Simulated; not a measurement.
BAs:
```
CELL_PARAMETERS angstrom
      3.15427     0.00000     0.00000
     -1.57713     2.73167     0.00000
      0.00000     0.00000     2.87867
ATOMIC_POSITIONS crystal
  B  0.00000 0.00000 0.00000
  As 0.66667 0.33333 0.50000
```

This is the PBEsol-relaxed structure. x, y and z are the axes in which the lattice vectors are written.

**Question.** All from plane-wave PAW PBEsol, unless another level is named. Predict the bulk modulus (Birch–Murnaghan fit).

**Answer.** 125 GPa.

**Question.** What about the elastic constants (relaxed ions, GPa)?

**Answer.** C11 = 233, C12 = 36.7, C13 = 80.2, C33 = 303, C44 = 14.6.

**Question.** And the highest zone-centre frequency?

**Answer.** 39.3 meV.

Space group P-6m2. The cell is a constructed one: a structure type filled with these elements; neither database checked (COD, Materials Project) lists it. It is not the phase usual at ambient conditions (space group No. 216). Symmetry was held in the PBEsol relaxation. At this level the phase is dynamically unstable (imaginary phonons). As this level gives no gap, shear constants depend on the k-mesh and smearing (Fermi–Dirac, 0.1 eV here). On the denser mesh and wider smearing of the elastic run this cell carries a stress of 0.6 GPa.

Potentials: the earlier of the program's two PAW sets. The files were generated under PBE; for other functionals the program regenerates the frozen cores, and for LDA and PBEsol the local potential too.
